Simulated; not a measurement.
In plane-wave PAW PBEsol, CrCuO2 in the delafossite structure, made monoclinic by the collinear antiferromagnetic order that was set (C2/m; Cu on 2a, Cr on 2d, O on 4i), relaxes to a = 4.927 Å, b = 2.957 Å, c = 5.951 Å, β = 105.1°. Cu has 2 nearest neighbours from 1.83 Å (linear); Cr has 6 nearest neighbours from 1.97 Å (octahedral). Against the elements it lies at -1404 meV/atom, with no fitted shifts.

It is gapped at this level: 1.16 eV (indirect). The electron mass is 0.68, 0.97, 1.2 mₑ (principal values). The hole mass is 1.6, 3.4, 5.3 mₑ (principal values). The magnetic state found is antiferromagnetic.

The bulk modulus is 139 GPa. Bader charges are Cu +0.55, Cr +1.71, O -1.13 e.

The cell lies within 0.15 Å of space group R-3m, the symmetry of delafossite without spin order, from which the run started; the monoclinic distortion comes with the collinear spin order and is not a separate phase. The PBEsol relaxation kept the symmetry of its start, as lowered by the spin order. The final state is antiferromagnetic, chosen from 4 collinear starts compared on coarse meshes (ties went to the first, and starts can fall back to one state), not a proven ground state. No Hubbard U is applied. The references are the lowest solids computed at this level, not always the standard phases (solids in place of the gases).

Potentials: the later of the program's two PAW sets.
